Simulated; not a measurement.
## Property card for two-dimensional Y2CS2

Y$_{2}$CS$_{2}$:
```xyz
5
Lattice="3.8819 0.0000 0.0000 -1.9410 3.3618 0.0000 0.0000 0.0000 38.0000" Properties=species:S:1:pos:R:3 pbc="T T F"
S      0.0000     2.2412    16.1964
Y      1.9410     1.1206    17.5647
C      0.0000     0.0000    19.0000
Y      0.0000     2.2412    20.4353
S      1.9410     1.1206    21.8036
```
The layer is periodic in x and y and isolated along z.

Method: r²SCAN+D4 (plane waves, PAW). Lattice and atoms are relaxed at this level; other levels are named.

**Structure**

- In-plane lattice: a = 3.882 Å
- Distance between the outermost nuclei: 5.61 Å

**Electronic structure**

- Electronic character = metallic
- Work function = 6.89 eV
- Gap with spin–orbit coupling = none

**Phonons**

- Highest zone-centre frequency: 344 cm⁻¹
- Dynamical stability at Γ: no clearly imaginary mode

Space group P-3m1 (M2XT2 MXene (fcc sites)-type). The layer was typed in or built on a layer type; whether it exists free-standing was not checked. The r²SCAN+D4 relaxation kept the symmetry of its start. The run is not spin-polarised. As this level gives no gap, phonon frequencies hold no LO–TO term and depend on the k-mesh and smearing (Fermi–Dirac, 0.1 eV here). Scalar-relativistic: spin–orbit coupling is off unless named, which matters more the heavier the elements.

Potentials: the later of the program's two PAW sets.
